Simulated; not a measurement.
A starting guess for Hf:

```xyz
2
Lattice="3.2000 0.0000 0.0000 -1.6000 2.7713 0.0000 0.0000 0.0000 5.0624" Properties=species:S:1:pos:R:3 pbc="T T T"
Hf     0.0000     1.8475     3.7968
Hf     1.6000     0.9238     1.2656
```

What pressure does PBE in a plane-wave PAW code find here?

0.5 GPa.

Cell and atoms are relaxed under the start's symmetry. What changes?

The volume grows by 0.4 % and the energy changes by 0 meV/atom; space group P6_3/mmc. Structure at the end of this first relaxation, on a 12 × 12 × 7 k-mesh:
```xyz
2
Lattice="3.2048 0.0000 0.0000 -1.6024 2.7754 0.0000 0.0000 0.0000 5.0693" Properties=species:S:1:pos:R:3 pbc="T T T"
Hf     0.0000     1.8503     3.8020
Hf     1.6024     0.9251     1.2673
```

The PBE relaxation kept the symmetry of its start. No spin polarisation was allowed. Spin–orbit coupling is left out wherever it is not named.

Potentials: the earlier of the program's two PAW sets.
